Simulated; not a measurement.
**TaO$_{3}$: anisotropy from total energies**

Level of theory: DFT PBEsol, spin-orbit coupling, plane waves, PAW.

```yaml
crystal:
  lattice:
    - [3.96034, 0.00000, 0.00000]
    - [0.00000, 3.96034, 0.00000]
    - [0.00000, 0.00000, 3.96034]
  atoms:
    - { symbol: Ta, position: [0.50000, 0.50000, 0.50000] }
    - { symbol: O, position: [0.00000, 0.50000, 0.50000] }
    - { symbol: O, position: [0.50000, 0.50000, 0.00000] }
    - { symbol: O, position: [0.50000, 0.00000, 0.50000] }
```

```json
{
  "plane-wave cutoff": "420 eV",
  "Γ-centred k-mesh": "10×10×10",
  "occupation rule": "Gaussian smearing, 0.1 eV",
  "list of starting moments (μB, in atom order)": "0 1 1 1",
  "check for lower electronic states after the SCF": "on"
}
```

The moments start along each conventional axis in turn. Free energies count from the first axis and are rough on this mesh. The states are those that the runs reached from these starts; a lower one can exist.

| axis | Cartesian direction | ΔF (meV/cell) | site spin moments along the axis, as the non-collinear run integrates them (μB) |
| --- | --- | --- | --- |
| c | 0.000 0.000 1.000 | 0.000 | O +0.32 (×3) |
| a+b+c | 0.577 0.577 0.577 | 0.000 | O +0.32 (×3) |

Cost: 2 runs of about 5.1 core-minutes in all, on Arm Neoverse V1 (shared hosts).